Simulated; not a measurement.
BaTe2 in space group I4/mcm (No. 140; Ba on 4a, Te on 8h), PBE in a plane-wave PAW code, all energies at zero smearing, with the estimated change up to a 700 eV cutoff added, with one set of potentials and settings (totals compare only within such a set). Cell of 6 atoms (2 Ba, 4 Te): -39826.190 eV.

```json
[
 {"element": "Ba", "reference phase": "Im-3m, 1 atoms in the cell", "E (eV/atom)": "-5949.5401"},
 {"element": "Te", "reference phase": "P3_221, 3 atoms in the cell", "E (eV/atom)": "-6979.9590"}
]
```

Formation energy per atom, worked out: (-39826.190 − 2×(-5949.5401) − 4×(-6979.9590))/6 = -1.212 eV/atom (-117 kJ per mol of atoms), at 0 K, without zero-point energy or fitted corrections.

The workflow started from a Materials Project entry (that database holds measured and hypothetical structures alike); the Crystallography Open Database copy checked does not list it. Its standing as an ambient phase is unchecked. Symmetry was held in the PBE relaxation; its stability against distortions is not shown here. The references are the lowest solids computed at this level, not always the standard phases. Spin–orbit coupling is left out wherever it is not named.

Potentials: the later of the program's two PAW sets.
